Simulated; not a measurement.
A starting guess for spinel-type Si$_{3}$N$_{4}$ (the high-pressure γ phase, not the usual α or β form):

```
CELL_PARAMETERS angstrom
      0.00000     3.94460     3.94460
      3.94460     0.00000     3.94460
      3.94460     3.94460     0.00000
ATOMIC_POSITIONS crystal
  Si 0.62500 0.62500 0.62500
  Si 0.12500 0.62500 0.62500
  Si 0.62500 0.12500 0.62500
  Si 0.62500 0.62500 0.12500
  Si 0.25000 0.25000 0.25000
  Si 0.00000 0.00000 0.00000
  N  0.86260 0.86260 0.86260
  N  0.41220 0.86260 0.86260
  N  0.86260 0.41220 0.86260
  N  0.86260 0.86260 0.41220
  N  0.38740 0.38740 0.38740
  N  0.83780 0.38740 0.38740
  N  0.38740 0.83780 0.38740
  N  0.38740 0.38740 0.83780
```

Q: What pressure and largest force component does plane-wave PAW r²SCAN find here?

A: -13.0 GPa and 1.47 eV/Å.

Q: Cell and atoms are relaxed under the start's symmetry. What changes?

A: The volume shrinks by 5.9 % and the energy changes by -76 meV/atom; space group Fd-3m. Structure at the end of this first relaxation, on a coarse k-mesh:
```
CELL_PARAMETERS angstrom
      0.00000     3.86507     3.86507
      3.86507     0.00000     3.86507
      3.86507     3.86507     0.00000
ATOMIC_POSITIONS crystal
  Si 0.62500 0.62500 0.62500
  Si 0.12500 0.62500 0.62500
  Si 0.62500 0.12500 0.62500
  Si 0.62500 0.62500 0.12500
  Si 0.25000 0.25000 0.25000
  Si 0.00000 0.00000 0.00000
  N  0.86757 0.86757 0.86757
  N  0.39729 0.86757 0.86757
  N  0.86757 0.39729 0.86757
  N  0.86757 0.86757 0.39729
  N  0.38243 0.38243 0.38243
  N  0.85271 0.38243 0.38243
  N  0.38243 0.85271 0.38243
  N  0.38243 0.38243 0.85271
```

The r²SCAN relaxation kept the symmetry of its start.

Potentials: the later of the program's two PAW sets.
